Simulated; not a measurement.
System: YbGaO₃, 5 atoms in the cell.

Computed with PBE+U, plane waves, PAW datasets (generated soft set 1) in a development build.

Cutoff 420 eV; k-mesh 2×2×2 Γ-centred; Fermi–Dirac smearing of 0.15 eV; starting moments Yb1 1 μB; no spin–orbit coupling; U(eff) = 6 eV on Yb f (Dudarev, all-electron orthogonalised atomic projectors).

```xyz
5
Lattice="3.8629 -0.0074 -0.0191 -0.0074 3.8648 -0.0384 -0.0191 -0.0384 3.9398" Properties=species:S:1:pos:R:3:forces:R:3 pbc="T T T" pressure_GPa=-1.48
Yb    5.4578    2.3679    4.9354    0.0501    0.3311   -0.0466
Ga    3.7020    0.4252    2.9119   -2.1490   -0.6992    1.1911
O     5.5114    0.2875    2.9267    2.1377   -0.2803    0.1542
O     3.5859    2.2931    2.9534   -0.0367    0.8467    0.1595
O     3.6603    0.3998    4.9771   -0.0010   -0.1993   -1.4591
```

Forces are in eV/Å.

```yaml
Largest_force: 2.555 eV/Å on Ga2
Smearing_term_TS: 44.8 meV/atom
Net_moment: 0.68 μB
Valence_electrons: 55
Irreducible_k-points: 8
CPU_time: about 60 core-seconds on a shared host
```

The stress includes the program's correction for the finite plane-wave basis.

The k-mesh is coarse, so these values belong to this mesh and can lie far from the converged ones. The cell is a model and need not be the structure known for this compound. With an open f shell the self-consistent state may not be the lowest one.
